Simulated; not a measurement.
Sr3BiN (anti-perovskite, Pm-3m) under volume change, PBEsol (plane waves, PAW), scaled uniformly.

```tsv
V (Å³/atom)	E − E(relaxed) (meV/atom)	P (GPa)	gap on the k-mesh (eV)
25.167	39.4	5.51	0.01
25.997	16.5	3.37	0.08
26.827	3.9	1.55	0.14
27.656	0.0	0.00	0.20
28.486	3.5	-1.33	0.25
29.316	13.4	-2.46	0.26
30.145	28.7	-3.42	0.16
```

Task: What does a third-order Birch–Murnaghan fit give for V₀, B₀ and B′?

Result: V₀ = 27.66 Å³/atom, B₀ = 47.7 GPa, B′ = 4.3.

The workflow started from a Materials Project entry (that database holds measured and hypothetical structures alike); the Crystallography Open Database copy checked does not list it. Whether it is the stable phase at ambient conditions was not checked. Symmetry was held in the PBEsol relaxation; its stability against distortions is not shown here. Scalar-relativistic: spin–orbit coupling is off unless named, which matters more the heavier the elements.

Potentials: the later of the program's two PAW sets.
